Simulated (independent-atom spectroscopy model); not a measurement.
## BaNd₂NiO₅: X-ray fluorescence

Material: BaNd₂NiO₅, density 7.087 g/cm³ (from a cell in the Crystallography Open Database). Simulated primary fluorescence of a thick homogeneous sample (Sherman equation, xraylib cascade cross sections); no secondary enhancement or detector response. Only a fixed set of main lines is modelled (Kα, Kβ; from Sc Lℓ, Lη, Lα, Lβ1-4,6,15, Lγ1-3; from Gd Mα and Mβ, which are rough), and Siegbahn partners within 80 eV are merged at their weighted mean. Lines under 1 keV or 0.3 % are left out.

Input settings:

```yaml
task: "xrf"
elements: ["Ba", "Nd", "Ni", "O"]
counts: [1, 2, 1, 5]
density: 7.087   # g/cm^3
photon_energy: 15.0   # keV
incidence_angle: 60   # deg
take_off_angle: 40   # deg
```

Conditions: 15 keV photons, incidence 60°, take-off 40° from the surface.

```
energy (keV)  assignment  relative intensity  depth (μm)
       3.954       Ba Lℓ                0.61         1.9
       4.331       Ba Lη                0.31         2.3
       4.465    Ba Lα1,2                20.7         2.5
       4.633       Nd Lℓ                 3.1         2.7
       4.827      Ba Lβ1                14.2         2.9
       4.897    Ba Lβ3,4                 7.7         3.0
       5.146       Nd Lη                 1.5         3.4
       5.157   Ba Lβ2,15                 4.5         3.4
       5.228    Nd Lα1,2               100.0         3.5
       5.531      Ba Lγ1                 2.2         2.9
       5.722      Nd Lβ1                44.8         2.7
       5.723      Nd Lβ4                 7.9         2.7
       5.804    Ba Lγ2,3                 1.6         2.8
       5.829      Nd Lβ3                12.2         2.8
       5.893      Nd Lβ6                0.75         2.8
       6.090   Nd Lβ2,15                13.5         2.9
       6.604      Nd Lγ1                 6.4         2.2
       6.894    Nd Lγ2,3                 3.6         2.1
       7.472    Ni Kα1,2                86.5         2.3
       8.265    Ni Kβ1,3                14.6         2.8
```

The depth is the 1/e sampling depth of each line in this geometry.

Q: How do the shares of the listed intensity compare with the atomic fractions?

A: Nd: 55.9 % of the intensity, 22.2 % of the atoms; Ni: 29.2 % of the intensity, 11.1 % of the atoms; Ba: 15.0 % of the intensity, 11.1 % of the atoms. Excitation, fluorescence yield and absorption in the matrix differ from line to line. No peak is listed for O (not excited, outside the range or under the cut).
